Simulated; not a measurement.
hypothetical GaAs (rock salt)

```
GaAs
1.0
    0.00000     2.65174     2.65174
    2.65174     0.00000     2.65174
    2.65174     2.65174     0.00000
As Ga
1 1
Cartesian
  0.00000   0.00000   0.00000
  2.65174   2.65174   2.65174
```

The slice is a {100} plane (indices of the conventional cell) through the point (0.000, 0.000, 0.000) (fractional), spanned by u = [100] and v = [0 1 -1] in vectors of this cell: u (3.75 Å) and v (3.75 Å, at 90° to u). It covers one period; positions are fractions (u, v).

These are PBEsol (plane waves to 420 eV, PAW, scalar-relativistic) values and carry that method's errors. k mesh 15×15×15. These are valence fields of a PAW run, semicore shells included where kept as valence: close to a nucleus they are smooth pseudo fields. GaAs was placed on the rocksalt prototype; in this space group it isn't among the measured cells at hand, so it is a hypothetical phase, unless it forms under other conditions; the measured ambient cells at hand have space group No. 216. GaAs was relaxed with its symmetry unable to fall.

Three fields on this plane, each scaled to ten steps between its own extremes (0 low, 9 high; the total valence density on a logarithmic scale, the potential cut 8 eV below its top; x marks points blanked near nuclei; v = 0 in the bottom row):

Map A
```
|xxxxxxxxx986421000124689xxxxxxxx|
|xxxxxxxxx986421000124689xxxxxxxx|
|xxxxxxxx99864311111346899xxxxxxx|
|xxxxxxxx99865322122356899xxxxxxx|
|xxxxxxx9998653322233568999xxxxxx|
|xxxxxxx9987643222223467899xxxxxx|
|xxxxx99998653222222235689999xxxx|
|xxx99999865322xxxxx22356899999xx|
|889999886532xxxxxxxxx23568899998|
|8888887653xxxxxxxxxxxxx356788888|
|6666666532xxxxxxxxxxxxx235666666|
|444455432xxxxxxxxxxxxxxx23455444|
|222333322xxxxxxxxxxxxxxx22333322|
|11112322xxxxxxxxxxxxxxxxx2232111|
|00012222xxxxxxxxxxxxxxxxx2222100|
|00011222xxxxxxxxxxxxxxxxx2221100|
|00012222xxxxxxxxxxxxxxxxx2222100|
|11112322xxxxxxxxxxxxxxxxx2232111|
|222333322xxxxxxxxxxxxxxx22333322|
|444455432xxxxxxxxxxxxxxx23455444|
|6666666532xxxxxxxxxxxxx235666666|
|8888887653xxxxxxxxxxxxx356788888|
|889999886532xxxxxxxxx23568899998|
|xxx99999865322xxxxx22356899999xx|
|xxxxx99998653222222235689999xxxx|
|xxxxxxx9987643222223467899xxxxxx|
|xxxxxxx9998653322233568999xxxxxx|
|xxxxxxxx99865322122356899xxxxxxx|
|xxxxxxxx99864311111346899xxxxxxx|
|xxxxxxxxx986421000124689xxxxxxxx|
|xxxxxxxxx986421000124689xxxxxxxx|
|xxxxxxxxx886421000124688xxxxxxxx|
```

Map B
```
|xxxxxxxxx046899999998640xxxxxxxx|
|xxxxxxxxx046889999988640xxxxxxxx|
|xxxxxxxx02567889998876520xxxxxxx|
|xxxxxxxx03567788888776530xxxxxxx|
|xxxxxxx0145666666666665410xxxxxx|
|xxxxxxx0345555544455555430xxxxxx|
|xxxxx00344443221112234444300xxxx|
|xxx00134443200xxxxx00234443100xx|
|000234444310xxxxxxxxx01344443200|
|4445555431xxxxxxxxxxxxx134555544|
|6666665420xxxxxxxxxxxxx024566666|
|888776530xxxxxxxxxxxxxxx03567788|
|998876520xxxxxxxxxxxxxxx02567889|
|99988652xxxxxxxxxxxxxxxxx2568899|
|99998641xxxxxxxxxxxxxxxxx1468999|
|99998641xxxxxxxxxxxxxxxxx1468999|
|99998641xxxxxxxxxxxxxxxxx1468999|
|99988652xxxxxxxxxxxxxxxxx2568899|
|998876520xxxxxxxxxxxxxxx02567889|
|888776530xxxxxxxxxxxxxxx03567788|
|6666665420xxxxxxxxxxxxx024566666|
|4445555431xxxxxxxxxxxxx134555544|
|000234444310xxxxxxxxx01344443200|
|xxx00134443200xxxxx00234443100xx|
|xxxxx00344443221112234444300xxxx|
|xxxxxxx0345555544455555430xxxxxx|
|xxxxxxx0145666666666665410xxxxxx|
|xxxxxxxx03567788888776530xxxxxxx|
|xxxxxxxx02567889998876520xxxxxxx|
|xxxxxxxxx046889999988640xxxxxxxx|
|xxxxxxxxx046899999998640xxxxxxxx|
|xxxxxxxxx046899999998640xxxxxxxx|
```

Map C
```
|xxxxxxxxx864321000123468xxxxxxxx|
|xxxxxxxxx864321000123468xxxxxxxx|
|xxxxxxxx98643211111234689xxxxxxx|
|xxxxxxxx97654322222345679xxxxxxx|
|xxxxxxx9876543333333456789xxxxxx|
|xxxxxxx9876554444444556789xxxxxx|
|xxxxx99877666666666666677899xxxx|
|xxx99887766777xxxxx77766778899xx|
|888877776778xxxxxxxxx87767777888|
|6666666667xxxxxxxxxxxxx766666666|
|4444555678xxxxxxxxxxxxx876555444|
|333344567xxxxxxxxxxxxxxx76544333|
|122233467xxxxxxxxxxxxxxx76433222|
|01112346xxxxxxxxxxxxxxxxx6432111|
|00012346xxxxxxxxxxxxxxxxx6432100|
|00012346xxxxxxxxxxxxxxxxx6432100|
|00012346xxxxxxxxxxxxxxxxx6432100|
|01112346xxxxxxxxxxxxxxxxx6432111|
|122233467xxxxxxxxxxxxxxx76433222|
|333344567xxxxxxxxxxxxxxx76544333|
|4444555678xxxxxxxxxxxxx876555444|
|6666666667xxxxxxxxxxxxx766666666|
|888877776778xxxxxxxxx87767777888|
|xxx99887766777xxxxx77766778899xx|
|xxxxx99877666666666666677899xxxx|
|xxxxxxx9876554444444556789xxxxxx|
|xxxxxxx9876543333333456789xxxxxx|
|xxxxxxxx97654322222345679xxxxxxx|
|xxxxxxxx98643211111234689xxxxxxx|
|xxxxxxxxx864321000123468xxxxxxxx|
|xxxxxxxxx864321000123468xxxxxxxx|
|xxxxxxxxx864310000013468xxxxxxxx|
```

Q: Assign the maps to these fields: electron localisation function (ELF); valence electron density; electrostatic potential energy of an electron, from the cell's mean.

A: A is the electron localisation function (ELF); B is the electrostatic potential energy of an electron, from the cell's mean; C is the valence electron density.
